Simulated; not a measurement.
The relaxed structure here is a generated cell of WSe2: the first start was made by placing the elements on the sites of a structure type, and the end was not matched to a known phase here, so it may be hypothetical. Known forms of WSe2 include space group No. 194.

A relaxed structure of WSe$_{2}$. The numbers are results of PBE (plane waves to 420 eV, PAW, scalar-relativistic), not measurements.

```cif
data_Se6W3
_chemical_formula_sum 'W3 Se6'
_space_group_name_H-M_alt 'P 1'
_space_group_IT_number 1
_cell_length_a 7.24960
_cell_length_b 7.24960
_cell_length_c 8.26977
_cell_angle_alpha 90.000
_cell_angle_beta 90.000
_cell_angle_gamma 120.000
loop_
_space_group_symop_operation_xyz
  'x, y, z'
loop_
_atom_site_label
_atom_site_type_symbol
_atom_site_fract_x
_atom_site_fract_y
_atom_site_fract_z
_atom_site_occupancy
W1 W 0.50000 0.00000 0.50000 1
W2 W 0.50000 0.50000 0.83333 1
W3 W 0.00000 0.50000 0.16667 1
Se1 Se 0.19948 0.39896 0.00000 1
Se2 Se 0.80052 0.19948 0.33333 1
Se3 Se 0.60104 0.80052 0.66667 1
Se4 Se 0.80052 0.60104 0.00000 1
Se5 Se 0.19948 0.80052 0.33333 1
Se6 Se 0.39896 0.19948 0.66667 1
```

Question: Determine the symmetry and give the standard cell with its independent sites.

Answer: Space group P6₂22 (No. 180); a = b = 7.2496 Å, c = 8.2698 Å, α = β = 90.00°, γ = 120.00°

```csv
atom,site,symmetry,x,y,z
W,3d,222,0.5000,0.0000,0.5000
Se,6i,..2,0.1995,0.3990,0.0000
```

This is the AFLOW prototype A2B_hP9_180_j_c (C8, as in SiO2).

Question: Give the shortest distances between elements (the closest pairs, up to four, under 3.6 Å).

Answer: Se–W 2.36 Å.

The volume per atom is 41.82 Å³ and the band gap is no gap (metallic). The density of states at the Fermi level is about 0.72 states/eV/atom (0.05 eV Fermi–Dirac broadening, 8×8×6 k-mesh).

The calculation was run without spin polarisation, so it does not rule out a magnetic state.

The run could not lower the symmetry of its start; a shaken copy of this end point relaxes with PBE to P1 (No. 1), 0.29 eV/atom lower.
